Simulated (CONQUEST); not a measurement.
Worked example: self-consistent single point of Si₂W (I4/mmm, 6 atoms in the cell; from Materials Project mp-1620, changed as shown) in CONQUEST.

Level of theory: CONQUEST 1.3 with LDA (PW92), numerical atomic orbitals double-zeta with polarisation (the shipped basis), PseudoDojo norm-conserving potentials made for LDA.

The change in words: lattice scaled by 0.98. Reference geometry (I4/mmm):
```yaml
crystal:
  lattice:
    - [3.27452, 0.00000, 0.00000]
    - [0.00000, 3.27452, 0.00000]
    - [0.00000, 0.00000, 7.94718]
  atoms:
    - { symbol: Si, position: [0.00000, 0.00000, 0.33499] }
    - { symbol: Si, position: [0.50000, 0.50000, 0.16501] }
    - { symbol: Si, position: [0.50000, 0.50000, 0.83499] }
    - { symbol: Si, position: [0.00000, 0.00000, 0.66501] }
    - { symbol: W, position: [0.00000, 0.00000, 0.00000] }
    - { symbol: W, position: [0.50000, 0.50000, 0.50000] }
```

Reference input (self-consistent single point, DFT, LDA (PW92), numerical atomic orbitals double-zeta with polarisation (the shipped basis), PseudoDojo norm-conserving potentials made for LDA): basis = DZP; Diag.MPMeshX, Y, Z = 12 12 4; potentials = PseudoDojo norm-conserving LDA; Grid.GridCutoff = 175 Ha; DM.SolutionMethod = diagon; Diag.kT = 0.003675 Ha; Diag.GammaCentred = true; minE.SCTolerance = 1.0e-06; SC.MaxIters = 100; SC.LinearMixingFactor = 0.3; SC.KerkerPreCondition = true; SC.KerkerFactor = 0.3 1/bohr. This run's input differs from it in these lines:

```diff
@@ -32,5 +32,5 @@
 # file: input.coords
-     6.187953549      0.000000000      0.000000000
-     0.000000000      6.187953549      0.000000000
-     0.000000000      0.000000000     15.017989884
+     6.064195385      0.000000000      0.000000000
+     0.000000000      6.064195385      0.000000000
+     0.000000000      0.000000000     14.717629254
 6
```

The program printed (abridged):

```
    new_SC_potl: Starting.  Tolerance:  0.10000E-05

    PulayMixSC: Starting Pulay mixing, A_up =  0.300 A_dn =  0.300
    PulayMixSC: Spin non-polarised calculation.
    PulayMixSC: with Kerker preconditioning, q0 =  0.300
          Harris-Foulkes Energy            :      -168.958738572722240 Ha
          GroundState Energy (E-(1/2)TS)   :      -168.959021845110158 Ha
          Free Energy (E-TS)               :      -168.959305117498076 Ha
          DFT Total Energy                 :      -168.944956875512446 Ha
          Total number of electrons        :        44.000000000001947
   [... lines left out ...]
          Total number of electrons        :        44.000057670330868
    PulayMixSC: Pulay iteration    10 residual:              0.10087E-05
          Harris-Foulkes Energy            :      -168.948380645615742 Ha
          GroundState Energy (E-(1/2)TS)   :      -168.948675299250510 Ha
          Free Energy (E-TS)               :      -168.948969952885250 Ha
          DFT Total Energy                 :      -168.948380645524054 Ha
          Total number of electrons        :        44.000055887967974
    PulayMixSC: Pulay iteration    11 residual:              0.15208E-06
    PulayMixSC: Reached SCF tolerance of  0.15208E-06 after     11 iterations
      | Number of electrons      =        44.000056
      |* band energy as 2Tr[K.H] =       -43.847305656814456 Ha
      |  screened ion-ion energy =      -115.851921356487352 Ha
      |  Ha correction           =         0.410152628384287 Ha
      |  XC correction           =        -9.659304587446629 Ha
      | GS Energy as E-(1/2)TS   =      -168.948675299250510 Ha
      | Free Energy as E-TS      =      -168.948969952885250 Ha
      |* Harris-Foulkes energy   =      -168.948380645615742 Ha
      |* DFT total energy        =      -168.948380645524054 Ha
      |  estimated accuracy      =        -0.000000000091688 Ha

    force: Forces on atoms (Ha/a0)
    force:  Atom   X              Y              Z
   [... lines left out ...]
    force: Maximum force :        0.00080529(Ha/a0) on atom         3 in z direction
   [... lines left out ...]
    force: Force Residual:        0.00065751 Ha/a0
    force: Total stress:          1.35807423     0.00000000    -0.00000000 GPa
                             0.00000000     1.35807423    -0.00000000
                            -0.00000000    -0.00000000    -1.25054164
    force: Average pressure:     -0.48853561 GPa

    force: Finished force
    get_E_and_F: Change in energy during last step of electronic optimisation: -0.41999E-06
```

The run converged in 11 iterations. CONQUEST prints the stress tensor with tension positive. Against the reference run the free energy goes down by 36.1 meV/atom and the pressure goes from -12.77 to -0.49 GPa.

The program uses no crystal symmetry, so grid and mesh can part values that symmetry would make equal. The atom-centred basis is finite, which shifts total energies and pressures against plane waves. The structure comes from a collection of computed structures, made at another level of theory; the collection holds predicted forms beside known ones. Its lattice was then scaled.

Cost on one core: roughly 5 core-minutes.
